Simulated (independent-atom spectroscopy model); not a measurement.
V: electron backscattering and penetration

Material: V, density 6.11 g/cm³ (nominal value). Simulated by single-scattering Monte Carlo in a thick homogeneous target (6000 tracks per energy, so values carry statistical noise): Dirac partial-wave elastic cross sections of free atoms and continuous slowing down by the Joy-Luo formula, without straggling or secondary electrons. Tracks are followed down to 3 % of the beam energy or 100 eV, whichever is larger.

Beam tilt 60° from the normal.

```csv
beam (keV),backscatter coefficient,mean exit energy / beam energy,depth holding 99 % of tracks (nm),median deposition depth (nm),radius holding 90 % of exits (nm)
5,0.48,0.75,140,35,88
15,0.47,0.77,840,230,540
25,0.47,0.77,2000,560,1300
```

Run: 1.1 s of CPU time on 1 thread of Intel(R) Xeon(R) Processor @ 2.60GHz (shared host), peak memory 0.87 GiB.
